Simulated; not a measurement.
# How the vibrations of MnIr change with volume

Computed with DFT PBEsol, scalar-relativistic, plane waves, PAW. Plane waves to 420 eV; Γ-centred k mesh 16×16×12; Gaussian smearing of 0.20 eV. Collinear spin, site moments 1.2, -0.1 μB. Phonons by linear response, acoustic sum rule imposed.

The cell, relaxed at this level:
Space group P4/mmm (No. 123). a = 2.624 Å, b = 2.624 Å, c = 3.615 Å, α = 90.00°, β = 90.00°, γ = 90.00°
```csv
atom,site,symmetry,x,y,z
Mn,1d,4/mmm,0.5000,0.5000,0.5000
Ir,1a,4/mmm,0.0000,0.0000,0.0000
```

In a metal, frequencies depend on the k mesh and the smearing, soft modes most. Spin–orbit coupling is left out, which matters for heavy elements.

Cells at 0.98 and 1.02 times the equilibrium volume were relaxed in shape and atoms as far as symmetry leaves them free; γ = −d ln ν / d ln V, modes matched by rank.

Q: Give the optical frequencies at Γ (cm⁻¹) at the three volumes and the mode Grüneisen parameters.

A:
| 0.98 V | V | 1.02 V | γ | degeneracy |
| --- | --- | --- | --- | --- |
| 182 | 176 | 170 | 1.70 | 2 |
| 213 | 205 | 198 | 1.76 | 1 |

Q: What pressures hold the two strained cells, and what bulk modulus follows?

A: 6.60 GPa at 0.98 V and -5.86 GPa at 1.02 V, so B = −dP/d ln V ≈ 311 GPa.

Time and hardware: 6 of the runs behind this took 85 s to 6.1 min of wall time each (median 3.2 min), on one thread of Intel Xeon Platinum 8259CL (Skylake/Cascade Lake) or Intel Xeon Platinum 8488C (Sapphire Rapids). The hosts were shared, and the program was a development build.
